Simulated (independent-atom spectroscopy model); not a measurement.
# TbSb: electron backscattering and penetration

Material: TbSb, density 7.895 g/cm³ (from a cell in the Crystallography Open Database). Monte Carlo simulation with 6000 electron tracks, free-atom Dirac elastic cross sections and the Joy-Luo stopping power; no straggling, secondaries or channelling.

Beam tilt 60° from the normal.

```
beam (keV)  backscatter coefficient  mean exit energy / beam energy  depth holding 99 % of tracks (nm)  median deposition depth (nm)  radius holding 90 % of exits (nm)
         3                     0.57                            0.77                                 65                            14                                 37
        10                     0.58                            0.81                                380                            98                                210
        15                     0.60                            0.82                                710                           180                                390
```

Run: 0.63 s of CPU time on 1 thread of Intel(R) Xeon(R) Processor @ 2.60GHz (shared host), peak memory 0.87 GiB.
